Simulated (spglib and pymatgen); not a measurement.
A powder of HgSe is cubic.

Simulated powder pattern, Cu Kα, λ = 1.54184 Å (kinematic, ideal powder, no thermal factors, no anomalous dispersion; the 18 strongest lines at most, above 1 %, up to 2θ = 90°):

```
2θ (°)  I/Imax (%)
------  ----------
24.90          100
28.83           16
41.23           68
48.77           50
51.09          4.7
59.73           12
65.73           21
67.66          6.3
75.16           24
80.61           16
89.53          8.1
```

### Question
Index the lines and give the lattice centring and cell parameters.

### Answer
With 1/d² = (h² + k² + l²)/a², the values of sin²θ stand in the ratios 3 : 4 : 8 : 11 : 12 : 16 : 19 : 20 : 24 : 27 : 32. Centring F, a = b = c = 6.193 Å, α = β = γ = 90.00°. Lines: 24.90° (111), 28.83° (200), 41.23° (220), 48.77° (311), 51.09° (222), 59.73° (400), 65.73° (331), 67.66° (420), 75.16° (422), 80.61° (511)+(333), 89.53° (440). The structure behind the pattern has space group F-43m (No. 216); the lines alone need not fix it.

Coordinates from mp-820 of the Materials Project (computed, not measured). (spglib and pymatgen; tolerance 0.01 Å.)
